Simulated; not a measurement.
Here is the system:

ZrW2 (cubic Laves (MgCu2 type), Fd-3m), a = 7.654 Å, b = 7.654 Å, c = 7.654 Å, α = 90.00°, β = 90.00°, γ = 90.00°; the cell used has 6 atoms.

This is the PBE-relaxed structure.

Problem. All from DFT-PBE with PAW potentials, unless another level is named. Give the formation energy from the elements (no fitted shifts).

Solution. -0.15 eV/atom.

Problem. Next, the density of states at the Fermi level?

Solution. 0.44 states/eV per atom (mean over ±0.08 eV).

Problem. Next, the gap with spin–orbit coupling?

Solution. none (metallic).

The first step of the workflow began from a Materials Project structure, measured or hypothetical; the Crystallography Open Database files this formula in space group No. 227, but the cells were not matched. Whether it is the stable phase at ambient conditions was not checked. Symmetry was held in the PBE relaxation; of distortions, only those at the zone centre were tested. No spin polarisation was allowed. The references are the lowest solids computed at this level, not always the standard phases. Spin–orbit coupling is left out wherever it is not named.

Potentials: the later of the program's two PAW sets.
